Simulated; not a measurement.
Relaxed-ion elastic tensor of VC (rock salt, space group No. 225) in GPa (Voigt order), LDA (plane waves, PAW); density 6.12 g/cm³, 8.54 Å³ per atom.

```json
[
 {"": "1", "1": "744", "2": "147", "3": "147", "4": "0.0", "5": "0.0", "6": "0.0"},
 {"": "2", "1": "147", "2": "744", "3": "147", "4": "0.0", "5": "0.0", "6": "0.0"},
 {"": "3", "1": "147", "2": "147", "3": "744", "4": "0.0", "5": "0.0", "6": "0.0"},
 {"": "4", "1": "0.0", "2": "0.0", "3": "0.0", "4": "206", "5": "0.0", "6": "0.0"},
 {"": "5", "1": "0.0", "2": "0.0", "3": "0.0", "4": "0.0", "5": "206", "6": "0.0"},
 {"": "6", "1": "0.0", "2": "0.0", "3": "0.0", "4": "0.0", "5": "0.0", "6": "206"}
]
```

### Question
Is the crystal mechanically stable?

### Answer
Yes: the smallest eigenvalue of C is 206 GPa.

### Question
Work out the Voigt, Reuss and Hill averages.

### Answer
K_V = 346, K_R = 346, K_H = 346; G_V = 243, G_R = 235, G_H = 239 GPa.

### Question
Give Young's modulus, Poisson's ratio, Pugh's ratio and the universal anisotropy index.

### Answer
E = 9KG/(3K + G) = 583 GPa; ν = 0.22; K/G = 1.45 (brittle by the Pugh limit of 1.75); A_U = 5G_V/G_R + K_V/K_R − 6 = 0.17.

### Question
Estimate the sound speeds and the Debye temperature.

### Answer
v_l = √((K + 4G/3)/ρ) = 10400 m/s, v_t = √(G/ρ) = 6250 m/s, mean 6910 m/s; Θ = (h/k)(3n/4πV)^(1/3) v_m = 1010 K.

### Question
Give the Zener ratio and Young's modulus along [100], [110] and [111].

### Answer
A = 2C44/(C11 − C12) = 0.69; 1/E = S11 − 2(S11 − S12 − S44/2)Γ with Γ = 0, 1/4, 1/3 gives 695, 551, 515 GPa.

### Question
Solve the Christoffel equation for the three sound speeds along [100], [110], [111].

### Answer
Eigenvalues of C_ijkl n_j n_l equal ρv². In km/s, slowest first: [100] 5.80, 5.80, 11.02; [110] 5.80, 6.98, 10.32; [111] 6.61, 6.61, 10.07.

Space group Fm-3m (rock salt). The cell was relaxed with LDA under the symmetry of its start; of distortions, only those at the zone centre were tested. No spin polarisation was allowed. As this level gives no gap, shear constants depend on the k-mesh and smearing (Fermi–Dirac, 0.1 eV here).

Potentials: the later of the program's two PAW sets.
